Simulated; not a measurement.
(001) slab cut from the bulk of Al3Ru2, 15 Å of vacuum:

```xyz
6
Lattice="3.0734 0.0000 0.0000 0.0000 3.0734 0.0000 0.0000 0.0000 22.1258" Properties=species:S:1:pos:R:3 pbc="T T T"
Al    1.5367    1.5367    7.5000
Ru    0.0000    0.0000    9.0058
Al    1.5367    1.5367   10.2612
Al    0.0000    0.0000   11.8647
Ru    1.5367    1.5367   13.1200
Al    0.0000    0.0000   14.6258
```

Computed with an electronic-structure code, DFT PBEsol, scalar-relativistic, plane waves, PAW. Settings: cutoff 420 eV, Γ-centred mesh 11×11×1 on the computed 6-atom cell, Gaussian smearing of 0.10 eV; no spin polarisation. The cell repeats along c with a dipole correction in the vacuum.

This base run converges in 10 iterations with a largest force of 0.930 eV/Å and a work function of 3.47 eV on the top face.

One setting at a time is then changed, some of them on purpose to poor values; changes count from the base run, energies are extrapolated to zero smearing, atoms stay where they are, and risky runs are capped at 50 to 100 iterations. The slab isn't stoichiometric (Al2Ru).

Q: What happens with cutoff 360 eV?

A: It converges in 10 iterations; ΔE (meV/atom) +4.8, Δφ top (eV) 0.00, largest force (eV/Å) 0.933, largest change of a force (eV/Å) 0.003.

Q: What happens with occupations fermi-dirac 0.3 eV?

A: It converges in 8 iterations; ΔE (meV/atom) +1.2, Δφ top (eV) +0.34, largest force (eV/Å) 0.895, largest change of a force (eV/Å) 0.079.

Q: What happens with the slab thickened to 11 atoms (same faces, atoms at the bulk's places)?

A: It converges in 9 iterations; Δφ top (eV) -0.06, largest force (eV/Å) 1.307.

Q: What happens with vacuum of 5 Å?

A: It converges in 9 iterations; ΔE (meV/atom) -17.1, Δφ top (eV) -0.54, largest force (eV/Å) 0.872, largest change of a force (eV/Å) 0.249.

Q: What happens with occupations fermi-dirac 0.025 eV?

A: It converges in 10 iterations; ΔE (meV/atom) +0.1, Δφ top (eV) -0.01, largest force (eV/Å) 0.958, largest change of a force (eV/Å) 0.028.

In some of the runs (vacuum 5) charge leaks into the vacuum, so their work functions can be off.

Cost: 8 runs of about 3.6 core-minutes in all, on Intel Xeon Processor @ 2.50GHz (Skylake/Cascade Lake) (shared hosts).